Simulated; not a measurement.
# What DFT gives for Li$_{2}$ThN$_{2}$

```
N Th Li
1.0
     3.20273    5.54729    0.00000
    -3.20273    5.54729    0.00000
     0.00000    0.00000    5.55347
N Th Li
6 3 6
Cartesian
  -1.0569 5.6028 1.4994
  2.0818 7.3779 1.4994
  -1.0249 9.2085 1.4994
  1.0569 5.4918 4.0540
  -2.0818 3.7167 4.0540
  1.0249 1.8861 4.0540
  0.0000 0.0000 0.0000
  -0.0003 3.6984 0.1111
  0.0003 7.3962 5.4424
  -1.0569 5.7137 3.4987
  1.9857 7.3224 3.4987
  -0.9288 9.1530 3.4987
  1.0569 5.3809 2.0548
  -1.9857 3.7722 2.0548
  0.9288 1.9416 2.0548
```

Method: PBE, no spin polarisation; PAW, plane waves to 420 eV, 5×5×5 Γ-centred mesh, methfessel-paxton occupations (width 0.0542 eV), atoms fixed.

Task: Is it stable against the elements?

Result: -0.82 eV an atom against the elements' usual phases (free molecules for gases, crystals otherwise, with no correction for O₂ or N₂), so it is bound against them; other compounds may still compete. Relaxing would lower it.

Task: What do density and ELF say about some of the short contacts?

Result: N–Li at 2.00 Å: least valence density 0.20 e/Å³ and ELF 0.08 there, a closed-shell (ionic or weak) contact. Th–N at 2.58 Å: least valence density 0.39 e/Å³ and ELF 0.26 there. Th–Li at 2.78 Å: least valence density 0.10 e/Å³ and ELF 0.03 there. These are pseudo-fields; inside the PAW spheres they differ from the all-electron ones.

Task: What does the stress say?

Result: The pressure is -5.4 GPa (compression positive), so with the atoms held at these fractions the cell would first shrink; the forces are large, so a full relaxation may end otherwise. The principal stresses -5.8, -5.8, -4.8 GPa differ, so its shape would change too.

Task: Where is the largest force?

Result: The largest is on N1 (and as large on other atoms): 3.10 eV/Å, components (-0.06, -0.47, -3.06). It makes 174° with the line to a nearest neighbour, Li10 at 2.00 Å, pointing away from it.

Task: Which orbitals make up the band edges?

Result: Within 0.7 eV of the edges, the states project mainly on N p (79 %) below the gap and on Th d (45 %), Th f (31 %) and N p (19 %) above it.

Task: Give the Bader charges.

Result: Bader charges in e: Li +0.84, Th +2.06, N -1.87. In the mean Th gives up most and N takes most.

Task: Metal or insulator? Give the gap.

Result: The gap on the k mesh is 1.65 eV; the mesh may miss the band edges, so the true gap of this level can be smaller.

Origin: a database entry at a rescaled volume. Caveats: an odd or shifted mesh can miss the band edges, so this level's true gap may be smaller; no spin-orbit coupling, which can shift this gap by tenths of an eV; forces this large suggest misplaced atoms in the database entry; atoms or cell far from equilibrium.

Timing: the run behind this (15 atoms in its input) took 92 s (wall time) on one thread (processor not recorded). The program was a development build.
